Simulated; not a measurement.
C:
```yaml
crystal:
  lattice:
    - [0.00000, 1.76573, 1.76573]
    - [1.76573, 0.00000, 1.76573]
    - [1.76573, 1.76573, 0.00000]
  atoms:
    - { symbol: C, position: [0.50000, 0.50000, 0.50000] }
    - { symbol: C, position: [0.75000, 0.75000, 0.75000] }
```

Relaxed with LDA. Special points in fractions of this cell's reciprocal vectors: Γ (0.000, 0.000, 0.000); X (0.500, 0.000, 0.500); U (0.625, 0.250, 0.625); K (0.375, 0.375, 0.750); L (0.500, 0.500, 0.500); W (0.500, 0.250, 0.750).

Task: List the band energies nearest the valence-band maximum at these points for LDA (plane waves, PAW).

Result: In eV from the valence-band maximum; about four levels below and three above (degenerate sets whole), none deeper than 8.9 eV; … stands for higher levels left out; points with the same levels are listed once.

| k | below | above |
|---|---|---|
| Γ | 0.00 0.00 0.00 | 5.62 5.62 5.62 … |
| X | -6.49 -6.49 | 4.78 4.78 … |
| U | -5.52 | 5.70 10.86 … |
| L | -2.88 -2.88 | 8.51 8.51 … |
| W | -8.63 -8.63 | 10.58 10.58 … |

Space group Fd-3m (diamond). Symmetry was held in the LDA relaxation.

Potentials: the earlier of the program's two PAW sets. The files were generated under PBE; for other functionals the program regenerates the frozen cores, and for LDA and PBEsol the local potential too.
